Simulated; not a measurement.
Ga$_{2}$PN:
```cif
data_Ga2NP
_chemical_formula_sum 'Ga2 P1 N1'
_space_group_name_H-M_alt 'P3m1'
_space_group_IT_number 156
_space_group_name_Hall 'P 3 -2"'
_cell_length_a 3.50306
_cell_length_b 3.50306
_cell_length_c 5.84365
_cell_angle_alpha 90.000
_cell_angle_beta 90.000
_cell_angle_gamma 120.000
loop_
_atom_site_label
_atom_site_type_symbol
_atom_site_symmetry_multiplicity
_atom_site_Wyckoff_symbol
_atom_site_fract_x
_atom_site_fract_y
_atom_site_fract_z
_atom_site_occupancy
Ga1 Ga 1 a 0.00000 0.00000 0.46642 1
Ga2 Ga 1 c 0.66667 0.33333 0.03970 1
P1 P 1 a 0.00000 0.00000 0.86963 1
N1 N 1 c 0.66667 0.33333 0.37425 1
```

Relaxed with PBEsol.

Task: Decompose the optical modes at the zone centre into irreducible representations, and say which are infrared and Raman allowed.

Result: Point group 3m: Γ_opt = 3A1 + 3E. Infrared: A1, E. Raman: A1, E.

Task: Assign frequencies (DFPT, DFT-PBEsol with PAW potentials).

Result: E 90, A1 251, E 369, E 381, A1 397, A1 563 cm⁻¹.

The start of the workflow was typed in or built on a structure type; neither database checked (COD, Materials Project) lists it. Whether it is the stable phase at ambient conditions was not checked. The PBEsol relaxation kept the symmetry of its start; whether a distortion lowers the energy is not shown. As this level gives no gap, phonon frequencies hold no LO–TO term and depend on the k-mesh and smearing (Fermi–Dirac, 0.1 eV here).

Potentials: the earlier of the program's two PAW sets. The files were generated under PBE; for other functionals the program regenerates the frozen cores, and for LDA and PBEsol the local potential too.
